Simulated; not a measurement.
Input file for the program:

Input:
```yaml
crystal:
  lattice:
    - [0.0, 2.7846801651, 2.7846801651]
    - [2.7846801651, 0.0, 2.7846801651]
    - [2.7846801651, 2.7846801651, 0.0]
  atoms:
    - { symbol: Mo, position: [0.0, 0.0, 0.0] }
    - { symbol: Te, position: [0.5, 0.5, 0.5] }
kpoints:
  mp_grid: { grid: [13, 13, 13] }
basis: { xc_grid: 2 }
hamiltonian:
  xc: pbe
  pseudopotentials: { kind: paw }
scf:
  occupations: { method: gaussian, width: 0.05 }
relax:
  f_tol: 0.01
  max_steps: 60
  cell: { stress_tol: 0.008 }
output: { eigenvalues: true }
```

Output (shortened):

```
Pseudopotential: Mo, paw, valence charge 14
Pseudopotential: Te, paw, valence charge 16
Functional definition: PBE
Crystal: 2 atoms, lattice volume = 43.187 Å³
Basis set: ecut = 420 eV, 869 PW (Γ), exchange–correlation on 54×54×54 points (8 copies of the dense FFT grid, shifted against one another)
Bands: 19, of which v1, the nominal top of the filled ones, is band 15 counted from 1 (14 counted from 0)
Symmetry: 48 space group operations
Space group: Fm-3m (ITA 225), of the structure as read, at distance tolerance 3.5e-5 Å
k-points: 84 of 2197
SCF iter   1: F=—  HF=-11934.168381 eV  |F-HF|=—  |Δ(HF+E_count)|=         —  Δρ=2.62e-3  dr2=5.04e-3  ethr=1.77e-3  ⟨swp⟩=6.0  Hψ=7905  notcnv=0
preconditioner: auto → Kerker (q_TF=auto, 2.568 Å⁻¹)
SCF iter   2: F=—  HF=-11934.168204 eV  |F-HF|=—  |Δ(HF+E_count)|=   1.77e-4  Δρ=1.07e-3  dr2=3.86e-4  ethr=1.68e-5  ⟨swp⟩=1.8  Hψ=2589  notcnv=0
SCF iter   3: F=—  HF=-11934.168439 eV  |F-HF|=—  |Δ(HF+E_count)|=   2.35e-4  Δρ=4.60e-4  dr2=5.48e-5  ethr=1.29e-6  ⟨swp⟩=2.1  Hψ=1989  notcnv=0
SCF iter   4: F=—  HF=-11934.168504 eV  |F-HF|=—  |Δ(HF+E_count)|=   6.50e-5  Δρ=6.10e-5  dr2=9.63e-7  ethr=1.83e-7  ⟨swp⟩=2.3  Hψ=2367  notcnv=0
SCF iter   5: F=—  HF=-11934.168505 eV  |F-HF|=—  |Δ(HF+E_count)|=   4.53e-7  Δρ=1.91e-5  dr2=1.07e-7  ethr=3.21e-9  ⟨swp⟩=2.1  Hψ=2718  notcnv=0
SCF iter   6: F=-11934.168505 eV  HF=-11934.168505 eV  |F-HF|=4.09e-9  |Δ(HF+E_count)|=   2.61e-8  Δρ=4.37e-6  dr2=9.49e-9  ethr=3.33e-10  ⟨swp⟩=5.1  Hψ=6306  notcnv=0
SCF 1 converged in 6 iterations: F = -11934.168505 eV  dr2 = 9.49e-9
relax step   1: F+E_penalty+E_count = -11934.16850478 eV  Δ(F+E_penalty+E_count) = +0.000e0 eV  max|allowed force component| = 0.0 eV/Å  Δτ_max = 0.0000 Å  P = -0.215 GPa  Ω = 43.187 Å³  (6 SCF iters, dr2 threshold 1.00e-7 eV, accepted)
Crystal: 2 atoms, lattice volume = 42.965 Å³
iter 1 solved again at ethr=3.87e-8 eV; its pass at ethr=3.10e-3 eV (dr2=1.16e-5 eV) is discarded
SCF iter   1: F=—  HF=-11934.168449 eV  |F-HF|=—  |Δ(HF+E_count)|=         —  Δρ=1.53e-4  dr2=1.44e-5  ethr=3.87e-8  ⟨swp⟩=3.0  Hψ=9702  notcnv=0
preconditioner: auto → Kerker (q_TF=auto, 2.570 Å⁻¹)
SCF iter   2: F=—  HF=-11934.168447 eV  |F-HF|=—  |Δ(HF+E_count)|=   1.63e-6  Δρ=7.05e-5  dr2=2.01e-6  ethr=3.87e-8  ⟨swp⟩=2.0  Hψ=1788  notcnv=0
SCF iter   3: F=—  HF=-11934.168447 eV  |F-HF|=—  |Δ(HF+E_count)|=   1.63e-7  Δρ=2.81e-5  dr2=3.02e-7  ethr=6.70e-9  ⟨swp⟩=1.7  Hψ=1695  notcnv=0
SCF iter   4: F=-11934.168447 eV  HF=-11934.168447 eV  |F-HF|=2.89e-9  |Δ(HF+E_count)|=   7.54e-8  Δρ=4.77e-6  dr2=8.73e-9  ethr=3.85e-10  ⟨swp⟩=5.9  Hψ=6293  notcnv=0
SCF 2 converged in 4 iterations: F = -11934.168447 eV  dr2 = 8.73e-9
relax step   2: F+E_penalty+E_count = -11934.16844720 eV  Δ(F+E_penalty+E_count) = +5.758e-5 eV  max|allowed force component| = 0.0 eV/Å  Δτ_max = 0.0000 Å  P = +0.368 GPa  Ω = 42.965 Å³  energy of the carried Pulay correction = +4.670e-5 eV  (4 SCF iters, …
Crystal: 2 atoms, lattice volume = 43.105 Å³
iter 1 solved again at ethr=1.58e-8 eV; its pass at ethr=3.10e-3 eV (dr2=4.74e-6 eV) is discarded
SCF iter   1: F=—  HF=-11934.168577 eV  |F-HF|=—  |Δ(HF+E_count)|=         —  Δρ=9.76e-5  dr2=5.96e-6  ethr=1.58e-8  ⟨swp⟩=3.0  Hψ=9680  notcnv=0
preconditioner: auto → Kerker (q_TF=auto, 2.568 Å⁻¹)
SCF iter   2: F=—  HF=-11934.168577 eV  |F-HF|=—  |Δ(HF+E_count)|=   3.63e-7  Δρ=4.33e-5  dr2=7.68e-7  ethr=1.58e-8  ⟨swp⟩=2.0  Hψ=1794  notcnv=0
SCF iter   3: F=—  HF=-11934.168578 eV  |F-HF|=—  |Δ(HF+E_count)|=   7.47e-7  Δρ=1.69e-5  dr2=1.12e-7  ethr=2.56e-9  ⟨swp⟩=1.8  Hψ=1726  notcnv=0
SCF iter   4: F=—  HF=-11934.168578 eV  |F-HF|=—  |Δ(HF+E_count)|=   1.15e-8  Δρ=2.70e-6  dr2=2.44e-9  ethr=3.72e-10  ⟨swp⟩=2.2  Hψ=2160  notcnv=0
SCF iter   5: F=—  HF=-11934.168578 eV  |F-HF|=—  |Δ(HF+E_count)|=   1.33e-9  Δρ=5.64e-7  dr2=1.53e-10  ethr=8.13e-12  ⟨swp⟩=2.0  Hψ=2053  notcnv=0
SCF iter   6: F=—  HF=-11934.168578 eV  |F-HF|=—  |Δ(HF+E_count)|=  9.46e-11  Δρ=2.20e-7  dr2=2.81e-11  ethr=5.10e-13 (applied; sched 1.00e-12)  ⟨swp⟩=2.0  Hψ=2711  notcnv=0
SCF iter   7: F=—  HF=-11934.168578 eV  |F-HF|=—  |Δ(HF+E_count)|=  3.64e-12  Δρ=3.57e-8  dr2=5.56e-13  ethr=9.36e-14 (applied; sched 1.00e-12)  ⟨swp⟩=2.0  Hψ=2162  notcnv=0
SCF iter   8: F=-11934.168578 eV  HF=-11934.168578 eV  |F-HF|=0.00e0  |Δ(HF+E_count)|=    0.00e0  Δρ=7.98e-9  dr2=3.46e-14  ethr=1.00e-12  ⟨swp⟩=5.1  Hψ=5665  notcnv=0
SCF 3 converged in 8 iterations: F = -11934.168578 eV  dr2 = 3.46e-14
relax step   3: F+E_penalty+E_count = -11934.16857752 eV  Δ(F+E_penalty+E_count) = -7.274e-5 eV  max|allowed force component| = 0.0 eV/Å  Δτ_max = 0.0000 Å  P = -0.001 GPa  Ω = 43.105 Å³  energy of the carried Pulay correction = +1.723e-5 eV  (8 SCF iters, accepted)
Crystal: 2 atoms, lattice volume = 43.105 Å³
iter 1 solved again at ethr=2.81e-8 eV; its pass at ethr=3.10e-3 eV (dr2=8.44e-6 eV) is discarded
SCF iter   1: F=—  HF=-11934.168558 eV  |F-HF|=—  |Δ(HF+E_count)|=         —  Δρ=3.20e-6  dr2=5.99e-10  ethr=2.81e-8  ⟨swp⟩=3.9  Hψ=12885  notcnv=0
preconditioner: auto → Kerker (q_TF=auto, 2.568 Å⁻¹)
SCF iter   2: F=—  HF=-11934.168557 eV  |F-HF|=—  |Δ(HF+E_count)|=   1.11e-6  Δρ=1.67e-6  dr2=1.73e-10  ethr=2.00e-12  ⟨swp⟩=3.1  Hψ=3738  notcnv=0
SCF iter   3: F=—  HF=-11934.168557 eV  |F-HF|=—  |Δ(HF+E_count)|=  1.67e-10  Δρ=3.25e-7  dr2=1.13e-11  ethr=5.75e-13 (applied; sched 1.00e-12)  ⟨swp⟩=2.2  Hψ=2816  notcnv=0
SCF iter   4: F=—  HF=-11934.168557 eV  |F-HF|=—  |Δ(HF+E_count)|=  5.46e-12  Δρ=6.69e-8  dr2=8.87e-13  ethr=3.75e-14 (applied; sched 1.00e-12)  ⟨swp⟩=2.2  Hψ=2110  notcnv=0
SCF iter   5: F=-11934.168557 eV  HF=-11934.168557 eV  |F-HF|=0.00e0  |Δ(HF+E_count)|=  1.82e-12  Δρ=1.22e-8  dr2=3.41e-14  ethr=1.00e-12  ⟨swp⟩=5.8  Hψ=6455  notcnv=0
SCF 4 converged in 5 iterations: F = -11934.168557 eV  dr2 = 3.41e-14
relax step   4: F+E_penalty+E_count = -11934.16855703 eV  Δ(F+E_penalty+E_count) = +2.049e-5 eV  max|allowed force component| = 0.0 eV/Å  Δτ_max = 0.0000 Å  P = -0.001 GPa  Ω = 43.105 Å³  stress off target by 1.13e-3 GPa  SCF on the basis re-selected at this …
basis re-selected at this cell: Δ(F+E_penalty+E_count) = +2.049e-5 eV, ΔP = +0.000 GPa vs the last step
the relaxation is at rest under the 48 symmetry operations that the run kept from its start: a minimum is not shown …
SCF converged after 5 iterations
Stability not checked: this state was not tested for a lower state beside it, because too few of the mixer's solves of this state at the end of the SCF gave a …
Free energy (F): -11934.168557 eV
Harris-Foulkes:  -11934.168557 eV  (|F-HF|=0.00e0)
Internal energy: -11934.164951 eV  (E = F + TS)
E sigma→0 (E₀):  -11934.166754 eV
Entropy (-TS):   -0.003606 eV (-1.803 meV/atom)
Fermi energy:    15.724584 eV
--- Per-component energies (eV) ---
  E_band       = -295.728109
  E_kinetic    = 624.949945
  E_local      = -1923.042248  (includes V_loc(G=0)·N_el)
  E_nonlocal   = -163.267069
  E_hartree    = 1012.732432
  E_xc         = -307.103031
  E_vxc        = -332.456143  (∫ρ·V_xc dr)
  E_paw        = -7866.158748  (= ΣΔE_a)
  E_vpaw       = -527.377308  (= ΣTr[D̂ρ^β])
  E_aug_tail   = -0.000159  (compensation charges beyond the density's cutoff)
  E_ewald      = -3312.276074
  E_smearing   = -0.003606  (= −TS)
  E_closure    = 0.000000  (closes the sum)
  Σ components = -11934.168557   (vs F -11934.168557, Δ=0.00e0)
  [band-id]    e_kinetic+e_local+e_nonlocal+2·e_hartree+e_vxc+e_vpaw+e_augmentation_tail = -295.728118   (vs E_band -295.728109, Δ=-8.43e-6)
--- Forces (eV/Å), atoms counted from 1 ---
  atom   1  Mo     0.00000000     0.00000000     0.00000000
  atom   2  Te     0.00000000     0.00000000     0.00000000
  max |Σ_I F_I| component: 0.0 eV/Å
--- Stress (GPa, compression-positive) ---
       -0.001130       0.000000       0.000000
        0.000000      -0.001130       0.000000
        0.000000       0.000000      -0.001130
  P = ⅓ Tr σ = -0.0011 GPa (-0.011 kbar)
--- Band table (eV; the first three rows and the last of 84) ---
  k-point 0: bands = ["-45.2186", "-22.1715", "-22.1715", "-22.1413", "-22.1413", "-22.1413", "-19.3581", "-19.3581", "-19.3581", "1.8278", "14.1030", "14.1030", "14.1030", "14.4101", "14.4101", "14.6008", "14.6008", "14.6008", "19.5875"]
  k-point 1: bands = ["-45.2184", "-22.1727", "-22.1727", "-22.1414", "-22.1412", "-22.1412", "-19.3612", "-19.3566", "-19.3566", "1.9010", "13.4516", "13.5644", "13.5644", "14.2150", "14.2150", "14.8518", "15.4935", "15.4935", "20.0175"]
  k-point 2: bands = ["-45.2179", "-22.1759", "-22.1759", "-22.1414", "-22.1406", "-22.1406", "-19.3699", "-19.3526", "-19.3526", "2.1143", "12.3414", "12.7941", "12.7941", "14.3875", "14.3875", "15.0488", "16.5529", "16.5529", "20.8776"]
  k-point 83: bands = ["-45.2149", "-22.1835", "-22.1701", "-22.1398", "-22.1387", "-22.1341", "-19.3924", "-19.3890", "-19.3580", "3.5538", "10.3549", "10.7559", "10.9693", "15.2717", "15.4875", "16.0405", "16.1156", "16.8052", "22.2962"]
--- Relaxed structure (3 steps of the walk, 2 accepted, 1 SCFs on fresh bases) ---
  F+E_penalty+E_count = -11934.16855703 eV   max|allowed force component| = 0.0 eV/Å   (the final SCF, on the basis selected at the relaxed cell)
  cell:  # Å, volume = 43.1052 Å³
    - [0.0, 2.7829147134332453, 2.7829147134332453]
    - [2.7829147134332453, 0.0, 2.7829147134332453]
    - [2.7829147134332453, 2.7829147134332453, 0.0]
  atoms:
    - { symbol: Mo, position: [3.7348138469386007e-47, -2.6864450477979413e-47, -3.6037677470460183e-47] }
    - { symbol: Te, position: [0.49999999999999994, 0.49999999999999994, 0.49999999999999994] }
```

Cost: around 21 core-seconds (rough) on shared cores.

The start of the workflow was typed in or built on a structure type; neither database checked (COD, Materials Project) lists it. Whether it is the stable phase at ambient conditions was not checked. The PBE relaxation kept the symmetry of its start; whether a distortion lowers the energy is not shown. The run is not spin-polarised. Its formation energy is positive at this level, so the cell may be metastable or incomplete. Spin–orbit coupling is left out wherever it is not named.

Potentials: the later of the program's two PAW sets.

The program is a plane-wave DFT code.
